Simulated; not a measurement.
Data:

Cs₂Se:
Space group Fm-3m (No. 225); a = 8.1254 Å, b = 8.1254 Å, c = 8.1254 Å, α = 90.00°, β = 90.00°, γ = 90.00°

```json
[
 {"atom": "Cs", "site": "8c", "symmetry": "-43m", "x": "0.2500", "y": "0.2500", "z": "0.2500"},
 {"atom": "Se", "site": "4a", "symmetry": "m-3m", "x": "0.0000", "y": "0.0000", "z": "0.0000"}
]
```
(The calculation used a cell of 3 atoms; values per cell refer to that cell.)

This is the LDA-relaxed structure.

Q: All from LDA (plane waves, PAW), unless another level is named. Give the static dielectric constant ε0 (ions relaxed, cell fixed).

A: 6.50.

Q: Next, the Born charges (a third of the trace)?

A: Cs +1.04, Se -2.09 e.

Q: Give the electronic dielectric constant ε∞ (DFPT).

A: 3.88.

The first step of the workflow began from a Materials Project structure, measured or hypothetical; the Crystallography Open Database copy checked does not list it. Its standing as an ambient phase is unchecked. Symmetry was held in the LDA relaxation; phonons on a q-mesh show no instability. Spin–orbit coupling is left out wherever it is not named.

Potentials: the later of the program's two PAW sets.
